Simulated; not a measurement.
Relaxed-ion elastic tensor of MgSe (rock salt, Fm-3m) in GPa (Voigt order), the unnamed program at the r²SCAN level (PAW); density 4.19 g/cm³, 20.48 Å³ per atom.

```
 125  37.0  37.0   0.0   0.0   0.0
37.0   125  37.0   0.0   0.0   0.0
37.0  37.0   125   0.0   0.0   0.0
 0.0   0.0   0.0  48.5   0.0   0.0
 0.0   0.0   0.0   0.0  48.5   0.0
 0.0   0.0   0.0   0.0   0.0  48.5
```

Is the crystal mechanically stable?

Yes: the smallest eigenvalue of C is 48.5 GPa.

Work out the Voigt, Reuss and Hill averages.

K_V = 66.2, K_R = 66.2, K_H = 66.2; G_V = 46.6, G_R = 46.5, G_H = 46.6 GPa.

Give Young's modulus, Poisson's ratio, Pugh's ratio and the universal anisotropy index.

E = 9KG/(3K + G) = 113 GPa; ν = 0.22; K/G = 1.42 (brittle by the Pugh limit of 1.75); A_U = 5G_V/G_R + K_V/K_R − 6 = 0.01.

Estimate the sound speeds and the Debye temperature.

v_l = √((K + 4G/3)/ρ) = 5540 m/s, v_t = √(G/ρ) = 3330 m/s, mean 3690 m/s; Θ = (h/k)(3n/4πV)^(1/3) v_m = 401 K.

Give the Zener ratio and Young's modulus along [100], [110] and [111].

A = 2C44/(C11 − C12) = 1.11; 1/E = S11 − 2(S11 − S12 − S44/2)Γ with Γ = 0, 1/4, 1/3 gives 108, 114, 117 GPa.

Solve the Christoffel equation for the three sound speeds along [100], [110], [111].

Eigenvalues of C_ijkl n_j n_l equal ρv². In km/s, slowest first: [100] 3.40, 3.40, 5.46; [110] 3.24, 3.40, 5.56; [111] 3.29, 3.29, 5.59.

Symmetry was held in the r²SCAN relaxation; phonons on a q-mesh show no instability. The volume moved by -30 % from the start of the relaxation.

Potentials: the later of the program's two PAW sets.
